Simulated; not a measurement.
**How far is this ScB2Sb3 from the hull?**

The calculation used DFT PBE, scalar-relativistic, plane waves, PAW. Settings: cutoff 420 eV, Γ-centred meshes spaced at most about 0.3 Å⁻¹, and about 0.25 Å⁻¹ or finer for metals (2π included), Gaussian smearing. No spin polarisation.

Formation energies are uncorrected and refer to the elements' standard structures at the same level.

All energies are static (0 K, no zero-point motion). These runs have no spin–orbit coupling, which can matter for Sb.

The competitors are the elements and 5 reference phases of this chemical system (from databases or known types, among them ScB12, ScB2), relaxed at the same level; some compounds that the Crystallography Open Database lists aren't among them, so the margin is a lower bound.

The candidate was reached from: ScCo3B2 type (P6/mmm).

```
Sc B Sb
1.0
     6.42456    0.00000    0.00000
    -3.21228    5.56384    0.00000
     0.00000    0.00000    3.35575
Sc B Sb
1 2 3
Cartesian
  0.0000 0.0000 0.0000
  0.0000 3.7092 0.0000
  3.2123 1.8546 0.0000
  3.2123 0.0000 1.6779
  1.6061 2.7819 1.6779
  -1.6061 2.7819 1.6779
```

The lowest competing mixture at this composition:

```
phase       space group   source  share of atoms  ΔE_f (eV/atom)
   Sb                 -  element          0.5000         -0.0015
 ScB2  P6/mmm (No. 191)      COD          0.5000          -0.843
```

The lowest database cell of Sb (-0.0015) lies slightly below the reference, hence the non-zero entry.

Question: What are the hull's energy here, the candidate's formation energy and its margin?

Answer: The hull lies at -0.422 eV/atom, the weighted sum of the last column. The candidate has 0.775 eV/atom, which is at least 1.20 eV/atom above it. The candidate matches no cell in the subsets of the Crystallography Open Database and the Materials Project at hand. The margin is far too high for a likely synthesis.
